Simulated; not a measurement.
K₂Sn₂O₃:
```yaml
crystal:
  lattice:
    - [-4.15585, 4.15585, 4.15585]
    - [4.15585, -4.15585, 4.15585]
    - [4.15585, 4.15585, -4.15585]
  atoms:
    - { symbol: K, position: [0.02057, 0.50000, 0.00000] }
    - { symbol: K, position: [0.00000, 0.02057, 0.50000] }
    - { symbol: K, position: [0.47943, 0.47943, 0.47943] }
    - { symbol: K, position: [0.50000, 0.00000, 0.02057] }
    - { symbol: Sn, position: [0.00573, 0.00573, 0.00573] }
    - { symbol: Sn, position: [0.50000, 0.00000, 0.49427] }
    - { symbol: Sn, position: [0.49427, 0.50000, 0.00000] }
    - { symbol: Sn, position: [0.00000, 0.49427, 0.50000] }
    - { symbol: O, position: [0.97705, 0.25000, 0.22705] }
    - { symbol: O, position: [0.52295, 0.75000, 0.27295] }
    - { symbol: O, position: [0.22705, 0.97705, 0.25000] }
    - { symbol: O, position: [0.27295, 0.52295, 0.75000] }
    - { symbol: O, position: [0.25000, 0.22705, 0.97705] }
    - { symbol: O, position: [0.75000, 0.27295, 0.52295] }
```

Relaxed with PBEsol. Special points in fractions of this cell's reciprocal vectors: Γ (0.000, 0.000, 0.000); H (0.500, -0.500, 0.500); N (0.000, 0.000, 0.500); P (0.250, 0.250, 0.250).

Problem. List the band energies nearest the valence-band maximum at these points for the unnamed program at the PBEsol with spin–orbit coupling level (PAW).

Solution. In eV from the valence-band maximum; about four levels below and three above (degenerate sets whole), none deeper than 8.9 eV; points with the same levels are listed once.

| k | below | above |
|---|---|---|
| Γ | -1.20 -1.20 -1.20 -1.20 | 1.34 1.34 1.34 1.34 |
| H | -2.23 -2.23 0.00 0.00 | 0.97 0.97 1.19 1.19 1.19 1.19 |
| N | -1.70 -1.70 -1.51 -1.51 | 1.33 1.33 1.86 1.86 |
| P | -1.96 -1.95 -1.95 -1.95 | 2.47 2.47 2.47 |

Space group I2_13. The workflow started from a Materials Project entry (that database holds measured and hypothetical structures alike); the Crystallography Open Database copy checked does not list it. COD files the formula under space group No. 166. Whether it is the stable phase at ambient conditions was not checked. The cell was relaxed with PBEsol under the symmetry of its start; whether a distortion lowers the energy is not shown.

Potentials: the later of the program's two PAW sets.
